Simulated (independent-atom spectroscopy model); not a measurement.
Angle-resolved photoemission from 7.6 nm SrTiO₃ on GaAs

Simulated: angle-resolved photoelectron peak ratio of a uniform film on a substrate, with effective attenuation lengths from TPP-2M inelastic mean free paths (nominal band gaps) corrected for elastic scattering by the single-scattering albedo, Dirac-Hartree-Slater cross sections, magic-angle geometry in the dipole approximation. Angles are from the surface normal. Film SrTiO₃ (4.61 g/cm³) on GaAs (5.32 g/cm³), photon energy 1253.6 eV, peaks O 1s (film) and As 3p3/2 (substrate).

Attenuation lengths: 1.31 nm for the film peak in the film, 1.89 nm for the substrate peak in the film and 1.98 nm in the substrate.

The ratio is R = R∞·[1 − exp(−d/(L_f cos θ))]/exp(−d/(L_s cos θ)), with L_f and L_s the first two lengths and R∞ = 1.602 the ratio of the bulk signals, which holds the third.

```csv
emission angle (°),film/substrate ratio
0,89.8
10,95.6
20,116
30,168
```
